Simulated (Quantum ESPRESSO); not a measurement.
```
CELL_PARAMETERS angstrom
     -2.08030     2.08030     6.77790
      2.08030    -2.08030     6.77790
      2.08030     2.08030    -6.77790
ATOMIC_POSITIONS crystal
  Ba 0.35256 0.35256 0.00000
  Ba 0.64744 0.64744 0.00000
  Hf 0.00000 0.00000 0.00000
  O  0.50000 0.00000 0.50000
  O  0.00000 0.50000 0.50000
  O  0.15461 0.15461 0.00000
  O  0.84539 0.84539 0.00000
```
Geometry: a computed entry of the Materials Project; it was not checked against measured cells. It is Ba2HfO4 in I4/mmm; whether this form has been observed was not checked. Stability against distortions was not tested. Forces on the atoms reach 0.22 eV/Å at this level. The run has no spin polarisation.

A lattice sum over point charges, one formal value an element (Ba +2, Hf +4, O -2), with no Sternheimer factor, costs far less than a self-consistent run. Taken along the main axis of each site's self-consistent tensor, it gives:

```
site             V along that axis, point charges (a.u.)
---------------  ---------------------------------------
Ba (atoms 1, 2)                                   -0.006
Hf (atom 3)                                       -0.004
O2 (atoms 6, 7)                                    0.093
```

### Question
How do the values of the PAW reconstruction of the field gradient on a scalar-relativistic PBE ground state (a modified build of Quantum ESPRESSO, JTH datasets) compare?

### Answer
```
site  Vzz, PAW (a.u.)  PAW over point charges
----  ---------------  ----------------------
Ba             -0.573                      93
Hf             -0.294                      66
O2             -0.192                    -2.1
```
Along that axis the sign differs on O2.  Cores are frozen. Against all-electron runs on small test molecules, this scheme's |Vzz| missed by −2 to +6 % on O. Ba, Hf had no test against all-electron runs. Spin–orbit coupling is left out, a limit on Ba, Hf. Where η passes 0.9 the sign of Vzz means little.
